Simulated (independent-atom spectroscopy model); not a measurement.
# X-ray reflectivity of Nb₂O₅ / GaN

Simulated: specular X-ray reflectivity by Parratt recursion with Névot-Croce roughness and Henke factors; no beam divergence or background; θ is the grazing angle of incidence, not 2θ. Photon energy 17479.3 eV; layers from the top.

```
layer  density (g/cm³)  thickness (nm)  roughness of its top (nm)
Nb₂O₅             4.19            4.02                       0.46
  GaN             6.15       substrate                       0.61
```

(θ (°), log₁₀ R): (0.100, -0.02), (0.150, -0.10), (0.200, -1.64), (0.250, -2.74), (0.300, -3.39), (0.350, -3.25), (0.400, -3.20), (0.450, -3.27), (0.500, -3.43), (0.550, -3.65), (0.600, -3.94), (0.650, -4.29), (0.700, -4.70), (0.750, -5.08), (0.800, -5.24), (0.850, -5.24), (0.900, -5.25), (0.950, -5.31), (1.000, -5.44), (1.050, -5.63), (1.100, -5.87), (1.150, -6.14), (1.200, -6.41), (1.250, -6.65), (1.300, -6.82), (1.350, -6.95), (1.400, -7.06), (1.450, -7.19), (1.500, -7.36), (1.550, -7.56), (1.600, -7.78), (1.650, -8.01), (1.700, -8.24), (1.750, -8.46), (1.800, -8.66), (1.850, -8.85)

The reflectivity stays below one half from 0.2° on. Away from its ends the grid shows 1 minimum deeper than 0.02 in log₁₀ R, and log₁₀ R is -8.9 at 1.85°.
